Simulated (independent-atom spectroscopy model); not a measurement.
# Ion backscattering of NaNiPO₄

Material: NaNiPO₄, density 3.405 g/cm³ (from a DFT-relaxed cell). Calculated for a thin film: kinematic factor at the mean atomic weight, Rutherford cross section in the laboratory frame with L'Ecuyer screening, area = atoms × cross section. Energy loss, isotope splitting and nuclear resonances are left out, resolution is ideal, and atoms about as light as the ion give no peak.

Conditions: 2 MeV ⁷Li ions, scattering angle 170°.

```
energy (keV)  assignment  relative intensity  kinematic factor  cross section (b/sr)
         309           O                22.2            0.1544                 0.124
         572          Na                13.2            0.2860                 0.295
         801           P                26.7            0.4005                 0.598
        1242          Ni               100.0            0.6208                  2.24
```

Task: How do the shares of the listed intensity compare with the atomic fractions?

Result: Ni: 61.7 % of the intensity, 14.3 % of the atoms; P: 16.5 % of the intensity, 14.3 % of the atoms; O: 13.7 % of the intensity, 57.1 % of the atoms; Na: 8.1 % of the intensity, 14.3 % of the atoms. The Rutherford cross section grows roughly as Z².
